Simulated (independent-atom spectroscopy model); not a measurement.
## X-ray reflectivity of HfN / TiN / ZrN / GaN

Model calculation of the specular X-ray reflectivity by Parratt recursion with Névot-Croce roughness and Henke factors; no beam divergence or background; θ is the grazing angle of incidence, not 2θ. Photon energy 10000 eV; layers from the top.

```
layer  density (g/cm³)  thickness (nm)  roughness of its top (nm)
  HfN            13.18            2.99                       0.46
  TiN             4.73            50.7                       0.45
  ZrN             6.31            54.9                       0.48
  GaN             6.15       substrate                       0.52
```

(θ (°), log₁₀ R): (0.060, -0.02), (0.070, -0.03), (0.080, -0.03), (0.090, -0.03), (0.100, -0.04), (0.110, -0.04), (0.120, -0.05), (0.130, -0.05), (0.140, -0.06), (0.150, -0.06), (0.160, -0.07), (0.170, -0.08), (0.180, -0.08), (0.190, -0.09), (0.200, -0.10), (0.210, -0.11), (0.220, -0.13), (0.230, -0.15), (0.240, -0.18), (0.250, -0.29), (0.260, -0.33), (0.270, -0.63), (0.280, -0.43), (0.290, -0.63), (0.300, -0.69), (0.310, -0.64), (0.320, -0.67), (0.330, -0.83), (0.340, -0.86), (0.350, -0.84), (0.360, -0.81), (0.370, -0.93), (0.380, -1.00), (0.390, -1.05), (0.400, -1.00), (0.410, -1.00), (0.420, -1.08), (0.430, -1.15), (0.440, -1.22), (0.450, -1.20), (0.460, -1.16), (0.470, -1.22), (0.480, -1.28), (0.490, -1.35), (0.500, -1.40), (0.510, -1.35), (0.520, -1.36), (0.530, -1.41), (0.540, -1.46), (0.550, -1.54)

The reflectivity stays below one half from 0.26° on. Away from its ends the grid shows 6 minima deeper than 0.02 in log₁₀ R, and log₁₀ R is -1.5 at 0.55°. Above the critical angle this step would barely resolve the fastest fringes.
